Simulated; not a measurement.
## YCo$_{2}$Ge$_{2}$: reading a single point

```
Y Ge Co
1.0
     0.00000    4.01148    0.00000
     4.01148    0.00000    0.00000
     2.00574    2.00574   -5.09374
Y Ge Co
1 2 2
Direct
  0.00000 0.00000 0.00000
  0.37250 0.37250 0.25500
  0.62750 0.62750 0.74500
  0.75000 0.25000 0.50000
  0.25000 0.75000 0.50000
```

Level: PBE, spin-orbit coupling; 420 eV; 6×6×6 Γ-centred mesh; fermi-dirac occupations (width 0.0106 eV); the program, fixed geometry.

The state carries no moments; the state need not be the lowest.

Metal or insulator?

It is a metal, with about 3.7 states/eV a cell as the mean within 0.25 eV of the Fermi level, mostly Co d (65 %), Y d (16 %) and Ge p (14 %).

How is the charge shared?

Bader charges in e: Y +1.65, Co -0.29, Ge -0.54. In the mean Y gives up most and Ge takes most.

Where is the largest force?

The largest is on Ge2 (and as large on other atoms): 0.25 eV/Å, components (0.00, 0.00, -0.25). It makes 58° with the line to a nearest neighbour, Co4 at 2.36 Å.

Is the cell too large or too small?

The pressure is -4.2 GPa (compression positive), so with the atoms held at these fractions the cell would first shrink. The principal stresses -4.6, -4.6, -3.5 GPa differ, so its shape would change too.

Is it stable against the elements?

-0.61 eV an atom against the elements' usual phases (free molecules for gases, crystals otherwise, with no correction for O₂ or N₂), so it is bound against them; other compounds may still compete. Relaxing would lower it.

Origin: a known structure type with other elements, at an estimated volume, so it need not be a known compound. Caveats: the SCF threshold is loose for a stress.

Timing: the run behind this (5 atoms in its input) needed 5.4 min of wall time on 2 threads (processor not recorded). The program was a development build.
